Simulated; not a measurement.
MnGe:
```
MnGe
1.0
    4.80199     0.00000     0.00000
    0.00000     4.80199     0.00000
    0.00000     0.00000     4.80199
Mn Ge
4 4
Direct
  0.63804   0.13804   0.36196
  0.86196   0.86196   0.86196
  0.13804   0.36196   0.63804
  0.36196   0.63804   0.13804
  0.34231   0.84231   0.65769
  0.15769   0.15769   0.15769
  0.84231   0.65769   0.34231
  0.65769   0.34231   0.84231
```
The run started spin-polarised and ended ferromagnetic.

Relaxed with r²SCAN.

Question: Tabulate the valence density and the electron localisation function along the shortest Mn–Mn contact (2.95 Å), the unnamed program at the r²SCAN level (PAW).

Answer: 

```tsv
distance from Mn (Å)	density (e/Å³)	ELF
0.29	17.48	0.83
0.44	9.57	0.71
0.59	4.22	0.55
0.74	1.60	0.35
0.88	0.64	0.19
1.03	0.34	0.14
1.18	0.25	0.18
1.33	0.22	0.26
1.47	0.21	0.29
1.62	0.22	0.26
1.77	0.25	0.18
1.91	0.34	0.14
2.06	0.64	0.19
2.21	1.59	0.34
2.36	4.19	0.54
2.50	9.54	0.71
2.65	17.46	0.83
```

The density is the valence pseudo-density with augmentation charge, so density and ELF within about 1 Å of a nucleus are not all-electron values.

Space group P2_13. The workflow started from a Materials Project entry (that database holds measured and hypothetical structures alike); the Crystallography Open Database copy checked does not list it. Its standing as an ambient phase is unchecked. Symmetry was held in the r²SCAN relaxation; its stability against distortions is not shown here. Spin order of the final state: ferromagnetic, chosen from 5 collinear starts compared on coarse meshes (ties went to the first, and starts can fall back to one state), not a proven ground state. Other orbital occupations within this spin state were not tried. For itinerant 3d metals, meta-GGAs of the SCAN family and hybrids are commonly reported to give too large moments.

Potentials: the later of the program's two PAW sets.
